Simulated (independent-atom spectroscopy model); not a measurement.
X-ray reflectivity of TiN / Rh / SiO₂

Model calculation of the specular X-ray reflectivity by Parratt recursion with Névot-Croce roughness and Henke factors; no beam divergence or background; θ is the grazing angle of incidence, not 2θ. Photon energy 8047.8 eV; layers from the top.

| layer | density (g/cm³) | thickness (nm) | roughness of its top (nm) |
| --- | --- | --- | --- |
| TiN | 4.64 | 4.09 | 0.67 |
| Rh | 12.01 | 17.7 | 0.51 |
| SiO₂ | 2.2 | substrate | 0.76 |

```tsv
θ (°)	log₁₀ R
0.1	-0.02
0.15	-0.03
0.2	-0.04
0.25	-0.05
0.3	-0.07
0.35	-0.10
0.4	-0.15
0.45	-0.28
0.5	-0.93
0.55	-1.58
0.6	-1.48
0.65	-2.10
0.7	-3.75
0.75	-2.22
0.8	-2.02
0.85	-2.41
0.9	-3.52
0.95	-2.53
1	-2.36
1.05	-2.69
1.1	-3.50
1.15	-3.03
1.2	-2.84
1.25	-3.09
1.3	-3.87
1.35	-3.90
1.4	-3.54
1.45	-3.66
1.5	-4.20
1.55	-5.75
1.6	-4.79
1.65	-4.42
1.7	-4.39
1.75	-4.63
1.8	-5.26
1.85	-5.11
1.9	-4.66
1.95	-4.61
2	-4.86
2.05	-5.20
```

The reflectivity stays below one half from 0.5° on. Away from its ends the grid shows 7 minima deeper than 0.02 in log₁₀ R, and log₁₀ R is -5.2 at 2.05°.
